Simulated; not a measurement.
Cr:
```xyz
2
Lattice="2.9618 0.0000 0.0000 0.0000 2.9618 0.0000 0.0000 0.0000 2.9618" Properties=species:S:1:pos:R:3 pbc="T T T"
Cr     0.0000     0.0000     0.0000
Cr     1.4809     1.4809     1.4809
```
The run started spin-polarised and ended antiferromagnetic.

Relaxed with r²SCAN. Special points in fractions of this cell's reciprocal vectors: Γ (0.000, 0.000, 0.000); X (0.000, 0.500, 0.000); M (0.500, 0.500, 0.000); R (0.500, 0.500, 0.500).

Q: List the band energies nearest the Fermi level at these points for r²SCAN in a plane-wave PAW code.

A: In eV from the Fermi level; about four levels below and three above (degenerate sets whole), none deeper than 8.9 eV; points with the same levels are listed once.

```tsv
k	below	above
Γ ↑	-4.14 -4.14 -1.58 -1.58 -1.58	1.58 1.58 3.11 3.11 3.11
X ↑	-1.95 -1.95 -1.09 -0.22	1.19 1.20 1.20
M ↑	-4.68 -4.34 -2.74 -2.74	0.22 0.28 0.28
R ↑	-3.44 -3.44 -3.44 -1.40 -1.40 -1.40	0.27 0.27 3.09 3.09
```

Space group Im-3m (bcc (W type)). The cell was relaxed with r²SCAN under the symmetry of its start, as lowered by the spin order. Spin order of the final state: antiferromagnetic, chosen from 4 collinear starts compared on coarse meshes (ties went to the first, and starts can fall back to one state), not a proven ground state. Textbook magnetic order: a spin-density-wave antiferromagnet. Other orbital occupations within this spin state were not tried. For itinerant 3d metals, meta-GGAs of the SCAN family and hybrids are commonly reported to give too large moments. Point labels and valley counts follow the cell and symmetry of the run, lower than the named group.

Potentials: the earlier of the program's two PAW sets. The files were generated under PBE; for other functionals the program regenerates the frozen cores, and for LDA and PBEsol the local potential too.
